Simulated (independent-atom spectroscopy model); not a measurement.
## X-ray reflectivity of Al / InP

Calculated: specular X-ray reflectivity by Parratt recursion with Névot-Croce roughness and Henke factors; no beam divergence or background; θ is the grazing angle of incidence, not 2θ. Photon energy 10000 eV; layers from the top.

```csv
layer,density (g/cm³),thickness (nm),roughness of its top (nm)
Al,2.44,35.8,0.81
InP,4.81,substrate,0.67
```

| θ (°) | log₁₀ R |
| --- | --- |
| 0.07 | 0.00 |
| 0.09 | -0.01 |
| 0.11 | -0.01 |
| 0.13 | -0.01 |
| 0.15 | -0.02 |
| 0.17 | -0.03 |
| 0.19 | -0.16 |
| 0.21 | -0.13 |
| 0.23 | -0.31 |
| 0.25 | -0.84 |
| 0.27 | -0.91 |
| 0.29 | -1.47 |
| 0.31 | -3.16 |
| 0.33 | -1.78 |
| 0.35 | -1.68 |
| 0.37 | -2.09 |
| 0.39 | -3.91 |
| 0.41 | -2.56 |
| 0.43 | -2.22 |
| 0.45 | -2.38 |
| 0.47 | -3.12 |
| 0.49 | -3.76 |
| 0.51 | -2.79 |
| 0.53 | -2.68 |
| 0.55 | -2.99 |
| 0.57 | -4.21 |
| 0.59 | -3.65 |
| 0.61 | -3.11 |
| 0.63 | -3.11 |
| 0.65 | -3.56 |
| 0.67 | -5.97 |
| 0.69 | -3.80 |
| 0.71 | -3.44 |
| 0.73 | -3.53 |
| 0.75 | -4.09 |
| 0.77 | -5.72 |
| 0.79 | -4.03 |
| 0.81 | -3.77 |
| 0.83 | -3.92 |
| 0.85 | -4.60 |

The reflectivity stays below one half from 0.23° on. Away from its ends the grid shows 7 minima deeper than 0.02 in log₁₀ R, and log₁₀ R is -4.6 at 0.85°.
